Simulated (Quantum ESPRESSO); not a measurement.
```
KMg2NaF6
1.0
    4.00758     0.00000     0.00000
    0.00000     4.00758     0.00000
    0.00000     0.00000     7.99487
K Na Mg F
1 1 2 6
Cartesian
  2.00379   2.00379   3.99743
  2.00379   2.00379   0.00000
  0.00000   0.00000   1.97177
  0.00000   0.00000   6.02310
  2.00379   0.00000   1.94691
  2.00379   0.00000   6.04796
  0.00000   2.00379   1.94691
  0.00000   2.00379   6.04796
  0.00000   0.00000   0.00000
  0.00000   0.00000   3.99743
```
The geometry is a computed Materials Project entry, not a measured one. It is KNaMg2F6 in P4/mmm; whether this form has been observed was not checked. Stability against distortions was not tested.

A lattice sum over point charges, one formal value an element (K +1, Na +1, Mg +2, F -1), with no Sternheimer factor, costs far less than a self-consistent run. Taken along the main axis of each site's self-consistent tensor, it gives:

| site | V along that axis, point charges (a.u.) |
|---|---|
| F1 (atoms 5, 6, 7, 8) | 0.098 |
| F2 (atom 9) | 0.107 |
| F3 (atom 10) | 0.093 |

**Question.** How do the values of PBE PAW (JTH datasets; density from pw.x of a modified build of Quantum ESPRESSO, gradients reconstructed from it by a script) compare?

**Answer.** 
```csv
site,"Vzz, PAW (a.u.)",PAW over point charges
F1,0.428,4.4
F2,0.382,3.6
F3,0.484,5.2
```
  Cores are frozen. Against all-electron runs on small test molecules, this scheme's |Vzz| missed by −6 to +4 % (−29 % in KF) on F.
